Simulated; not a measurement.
Unnamed-code input:

Unnamed-code input:
```yaml
crystal:
  lattice:
    - [5.076601979, 0.0, 0.0]
    - [0.0, 5.8389864408, 0.0]
    - [0.0, 0.0, 2.8501957822]
  atoms:
    - { symbol: P, position: [0.337271854, 0.8718652726, 0.5] }
    - { symbol: P, position: [0.662728146, 0.1281347274, 0.5] }
    - { symbol: P, position: [0.837271854, 0.6281347274, 0.0] }
    - { symbol: P, position: [0.162728146, 0.3718652726, 0.0] }
    - { symbol: Ru, position: [0.5, 0.5, 0.5] }
    - { symbol: Ru, position: [0.0, 0.0, 0.0] }
kpoints:
  mp_grid: { grid: [6, 5, 10] }
hamiltonian:
  xc: lda
  pseudopotentials: { kind: paw }
scf:
  occupations: { method: fixed }
elastic: { mode: relaxed_ion, stencil: two_point, amplitude: 0.005, f_tol: 0.0005 }
```

Output (shortened):

```
Pseudopotentials: kind: paw
Pseudopotential: P, paw, valence charge 5
Pseudopotential: Ru, paw, valence charge 16
Functional definition: SPW92
Crystal: 6 atoms, lattice volume = 84.486 Å³
Basis set: ecut = 420 eV, 1659 PW (Γ)
Bands: 32, of which v1, the nominal top of the filled ones, is band 26 counted from 1 (25 counted from 0)
Symmetry: 8 space group operations
Space group: Pnnm (ITA 58), of the structure as read, at distance tolerance 4.4e-5 Å
k-points: 72 of 300
PAW frozen core: P, regenerated for the run's functional, and the local potential with it
PAW frozen core: Ru, regenerated for the run's functional, and the local potential with it
Initial wavefunctions: pseudopotential atomic-orbital guess
Eigensolver: davidson
Functional: x = slater, c = lda
all-band conjugate gradients solve this SCF's bands
SCF 1 converged in 10 iterations: F = -14424.741327 eV  dr2 = 7.92e-14
relax step   1: F+E_penalty+E_count = -14424.74132696 eV  Δ(F+E_penalty+E_count) = +0.000e0 eV  max|allowed force component| = 5.705e-4 eV/Å  Δτ_max = 0.0000 Å  (10 SCF iters, accepted)
Crystal: 6 atoms, lattice volume = 84.486 Å³
Initial density: handed on by an earlier stage of this run
Initial wavefunctions: pseudopotential atomic-orbital guess (no wavefunctions were taken with the density)
SCF 2 converged in 7 iterations: F = -14424.741327 eV  dr2 = 2.23e-14
relax step   2: F+E_penalty+E_count = -14424.74132700 eV  Δ(F+E_penalty+E_count) = -4.286e-8 eV  max|allowed force component| = 2.369e-4 eV/Å  Δτ_max = 0.0000 Å  (7 SCF iters, accepted)
Crystal: 6 atoms, lattice volume = 84.486 Å³
SCF 3 converged in 10 iterations: F = -14424.741327 eV  dr2 = 1.63e-17
Crystal: 6 atoms, lattice volume = 84.064 Å³
SCF 4 converged in 11 iterations: F = -14424.738314 eV  dr2 = 1.96e-14
relax step   1: F+E_penalty+E_count = -14424.73831415 eV  Δ(F+E_penalty+E_count) = +0.000e0 eV  max|allowed force component| = 3.825e-2 eV/Å  Δτ_max = 0.0000 Å  (11 SCF iters, accepted)
density extrapolation: transplant  |δρ|_rms = 6.078e-2 e/Å³  SAD shift = 6.509e-4 e/Å³
Crystal: 6 atoms, lattice volume = 84.064 Å³
Initial wavefunctions: those handed on with the density
SCF 5 converged in 8 iterations: F = -14424.738502 eV  dr2 = 1.42e-14
relax step   2: F+E_penalty+E_count = -14424.73850180 eV  Δ(F+E_penalty+E_count) = -1.877e-4 eV  max|allowed force component| = 3.677e-3 eV/Å  Δτ_max = 0.0019 Å  (8 SCF iters, accepted)
[...]
density extrapolation: transplant  |δρ|_rms = 6.052e-2 e/Å³  SAD shift = 9.446e-6 e/Å³
Crystal: 6 atoms, lattice volume = 84.486 Å³
SCF 46 converged in 7 iterations: F = -14424.740147 eV  dr2 = 1.23e-14
relax step   4: F+E_penalty+E_count = -14424.74014719 eV  Δ(F+E_penalty+E_count) = -3.679e-8 eV  max|allowed force component| = 3.607e-5 eV/Å  Δτ_max = 0.0000 Å  (7 SCF iters, accepted)
Crystal: 6 atoms, lattice volume = 84.486 Å³
SCF 47 converged in 2 iterations: F = -14424.740147 eV  dr2 = 5.10e-15
Crystal: 6 atoms, lattice volume = 84.486 Å³
SCF 48 converged in 12 iterations: F = -14424.739894 eV  dr2 = 8.59e-15
relax step   1: F+E_penalty+E_count = -14424.73989395 eV  Δ(F+E_penalty+E_count) = +0.000e0 eV  max|allowed force component| = 4.399e-2 eV/Å  Δτ_max = 0.0000 Å  (12 SCF iters, accepted)
density extrapolation: transplant  |δρ|_rms = 6.052e-2 e/Å³  SAD shift = 8.880e-4 e/Å³
Crystal: 6 atoms, lattice volume = 84.486 Å³
SCF 49 converged in 10 iterations: F = -14424.740147 eV  dr2 = 2.13e-14
relax step   2: F+E_penalty+E_count = -14424.74014714 eV  Δ(F+E_penalty+E_count) = -2.532e-4 eV  max|allowed force component| = 6.903e-4 eV/Å  Δτ_max = 0.0022 Å  (10 SCF iters, accepted)
density extrapolation: transplant  |δρ|_rms = 6.052e-2 e/Å³  SAD shift = 1.230e-5 e/Å³
Crystal: 6 atoms, lattice volume = 84.486 Å³
SCF 50 converged in 7 iterations: F = -14424.740147 eV  dr2 = 9.52e-15
relax step   3: F+E_penalty+E_count = -14424.74014719 eV  Δ(F+E_penalty+E_count) = -4.867e-8 eV  max|allowed force component| = 6.838e-5 eV/Å  Δτ_max = 0.0000 Å  (7 SCF iters, accepted)
Crystal: 6 atoms, lattice volume = 84.486 Å³
SCF 51 converged in 2 iterations: F = -14424.740147 eV  dr2 = 3.63e-15
SCF converged after 10 iterations
Stability not checked: this state was not tested for a lower state beside it, because too few of the mixer's solves of this state at the end of the SCF gave a …
Free energy (F): -14424.741327 eV
Harris-Foulkes:  -14424.741327 eV  (|F-HF|=1.82e-12)
Internal energy: -14424.741327 eV  (E = F + TS)
E sigma→0 (E₀):  -14424.741327 eV
Fermi energy:    13.927292 eV
--- Per-component energies (eV) ---
  E_band       = -233.426878
  E_kinetic    = 1326.481038
  E_local      = -4185.110508  (includes V_loc(G=0)·N_el)
  E_nonlocal   = 835.460572
  E_hartree    = 1502.035904
  E_xc         = -631.358224
  E_vxc        = -731.309641  (∫ρ·V_xc dr)
  E_paw        = -8843.239950  (= ΣΔE_a)
  E_vpaw       = -483.019684  (= ΣTr[D̂ρ^β])
  E_aug_tail   = -0.000463  (compensation charges beyond the density's cutoff)
  E_ewald      = -4430.622472
  E_core_change = 1.612776  (= ΣΔE_core)
  E_smearing   =  0.000000  (= −TS)
  E_closure    = 0.000000  (closes the sum)
  Σ components = -14424.741327   (vs F -14424.741327, Δ=0.00e0)
--- Forces (eV/Å), atoms counted from 1 ---
  atom   1  P      0.00023689     0.00022700     0.00000000
  atom   2  P     -0.00023689    -0.00022700     0.00000000
  atom   3  P      0.00023689    -0.00022700     0.00000000
  atom   4  P     -0.00023689     0.00022700     0.00000000
  atom   5  Ru     0.00000000     0.00000000     0.00000000
  atom   6  Ru     0.00000000     0.00000000     0.00000000
  max |Σ_I F_I| component: 0.0 eV/Å
--- Stress (GPa, compression-positive) ---
        0.010680       0.000000       0.000000
        0.000000      -0.013251       0.000000
        0.000000       0.000000      -0.004487
  P = ⅓ Tr σ = -0.0024 GPa (-0.024 kbar)
  The stress holds the Pulay correction. Without it, at fixed plane waves, as pw.x and ABINIT print it: P = -0.0591 GPa
  The stress includes an estimate of the error left by incomplete SCF convergence (largest component  0.0000 GPa; it does not cover the PAW one-centre terms).
--- Band table (eV; the first three rows and the last of 72) ---
  k-point 0: bands = ["-58.0906", "-58.0903", "-28.3285", "-28.3241", "-28.1489", "-28.1477", "-28.0159", "-28.0082", "-0.0616", "1.9112", "4.3307", "4.9381", "7.3206", "8.4445", "8.9764", "9.9162", "10.3403", "11.0806", "11.1367", "11.7391", "11.9438", …
  k-point 1: bands = ["-58.0877", "-58.0875", "-28.3242", "-28.3201", "-28.1815", "-28.1804", "-28.0125", "-28.0052", "0.1064", "2.0540", "4.4220", "4.9902", "7.4951", "8.6595", "9.1899", "9.9651", "10.0265", "10.8750", "10.9991", "11.7029", "12.2281", …
  k-point 2: bands = ["-58.0803", "-58.0801", "-28.3131", "-28.3095", "-28.2662", "-28.2653", "-28.0036", "-27.9974", "0.5987", "2.4614", "4.6729", "5.1226", "7.9713", "9.2653", "9.3092", "9.6632", "10.3831", "10.4105", "10.4618", "11.3924", "12.1294", …
  k-point 71: bands = ["-58.0607", "-58.0607", "-28.4837", "-28.4837", "-28.2830", "-28.2830", "-27.9786", "-27.9786", "3.1301", "3.1301", "6.0849", "6.0849", "7.7032", "7.7032", "8.5830", "8.5830", "9.8557", "9.8557", "10.5779", "10.5779", "11.8697", …
  band table: 32 of 32 bands, residual norms ≤ 1.0e-3 eV
--- Elastic constants: 6 strain directions × 2 members + reference (group order 8) ---
  dense FFT box of the reference and of every strained cell: 36×40×20
  strains applied: 11, 22, 33, 23, 13, 12; error gains …
  reference relaxed by the batch: 2 steps …
  largest displacement 2.0e-5 Å; the constants are those of the deck's cell at these positions:
  atoms:
    - { symbol: P, position: [0.3372741976277612, 0.8718679572352003, 0.5] }
    - { symbol: P, position: [0.6627258023722389, 0.12813204276479986, 0.5] }
    - { symbol: P, position: [0.8372741976277613, 0.6281320427648, 0.0] }
    - { symbol: P, position: [0.16272580237223883, 0.37186795723520016, 0.0] }
    - { symbol: Ru, position: [0.5, 0.5, 0.5] }
    - { symbol: Ru, position: [0.0, 0.0, 0.0] }
  C = ∂σ_k/∂η_j (tension-positive GPa; Voigt order 11 22 33 23 13 12):
       421.546    141.965    138.018      0.000      0.000      0.000
       141.936    533.830     51.518      0.000      0.000      0.000
       138.029     51.546    353.321      0.000      0.000      0.000
         0.000      0.000      0.000     96.830      0.000      0.000
         0.000      0.000      0.000      0.000    196.301      0.000
         0.000      0.000      0.000      0.000      0.000    177.929
  reference stress σ⁰ (GPa):     -0.011      0.013      0.004      0.000      0.000      0.000
  moduli (Voigt/Reuss/Hill, GPa): K = 219.08/212.06/215.57   G = 159.36/145.36/152.36   E = 369.92   ν = 0.214
  mechanically stable: yes (min eigenvalue of sym C = 96.83 GPa)
  strain η (Voigt 11):  stress-route row diagonal C_11 = 421.55 GPa, energy-path curvature d²(F+E_count+ΔE)/dδ²/Ω₀ = 421.55 GPa
         δ    σ_11 (GPa)             F (eV)   n_scf  n_hpsi   n_pw
    -5.000e-3      -2.1403      -14424.7385039       2   18284   1664   relax 3 steps, max|allowed force component| 1.74e-5 eV/Å
     5.000e-3       2.0752      -14424.7385851       2   18251   1682   relax 3 steps, max|allowed force component| 1.28e-6 eV/Å
  strain η (Voigt 22):  stress-route row diagonal C_22 = 533.83 GPa, energy-path curvature d²(F+E_count+ΔE)/dδ²/Ω₀ = 533.88 GPa
         δ    σ_22 (GPa)             F (eV)   n_scf  n_hpsi   n_pw
    -5.000e-3      -2.6998      -14424.7378068       2   18340   1664   relax 3 steps, max|allowed force component| 2.81e-5 eV/Å
     5.000e-3       2.6385      -14424.7378039       2   18230   1686   relax 3 steps, max|allowed force component| 1.51e-6 eV/Å
  strain η (Voigt 33):  stress-route row diagonal C_33 = 353.32 GPa, energy-path curvature d²(F+E_count+ΔE)/dδ²/Ω₀ = 353.34 GPa
         δ    σ_33 (GPa)             F (eV)   n_scf  n_hpsi   n_pw
    -5.000e-3      -1.7960      -14424.7389776       2   18339   1664   relax 3 steps, max|allowed force component| 7.64e-6 eV/Å
     5.000e-3       1.7372      -14424.7390075       2   18439   1680   relax 3 steps, max|allowed force component| 5.73e-7 eV/Å
  strain η (Voigt 23):  stress-route row diagonal C_44 = 96.83 GPa, energy-path curvature d²(F+E_count+ΔE)/dδ²/Ω₀ = 96.84 GPa
         δ    σ_23 (GPa)             F (eV)   n_scf  n_hpsi   n_pw
    -5.000e-3      -0.4842      -14424.7406826       2   26472   1674   relax 3 steps, max|allowed force component| 3.36e-5 eV/Å
     5.000e-3       0.4841      -14424.7406826       2   26321   1674   relax 2 steps, max|allowed force component| 2.10e-4 eV/Å
  strain η (Voigt 13):  stress-route row diagonal C_55 = 196.30 GPa, energy-path curvature d²(F+E_count+ΔE)/dδ²/Ω₀ = 196.32 GPa
         δ    σ_13 (GPa)             F (eV)   n_scf  n_hpsi   n_pw
    -5.000e-3      -0.9815      -14424.7400265       2   24284   1669   relax 3 steps, max|allowed force component| 2.13e-4 eV/Å
     5.000e-3       0.9815      -14424.7400265       2   24377   1669   relax 3 steps, max|allowed force component| 4.29e-4 eV/Å
  strain η (Voigt 12):  stress-route row diagonal C_66 = 177.93 GPa, energy-path curvature d²(F+E_count+ΔE)/dδ²/Ω₀ = 177.93 GPa
         δ    σ_12 (GPa)             F (eV)   n_scf  n_hpsi   n_pw
    -5.000e-3      -0.8896      -14424.7401472       2   24452   1666   relax 4 steps, max|allowed force component| 3.61e-5 eV/Å
     5.000e-3       0.8896      -14424.7401472       2   24467   1666   relax 3 steps, max|allowed force component| 6.84e-5 eV/Å
```

Cost: about 8 core-minutes (a rough figure) on shared cores.

The workflow started from a Materials Project entry (that database holds measured and hypothetical structures alike); the Crystallography Open Database files this formula in space group No. 58, but the cells were not matched. Whether it is the stable phase at ambient conditions was not checked. Symmetry was held in the LDA relaxation; whether a distortion lowers the energy is not shown. No spin polarisation was allowed. Scalar-relativistic: spin–orbit coupling is off unless named, which matters more the heavier the elements.

Potentials: the later of the program's two PAW sets.

The unnamed code is a plane-wave DFT program.
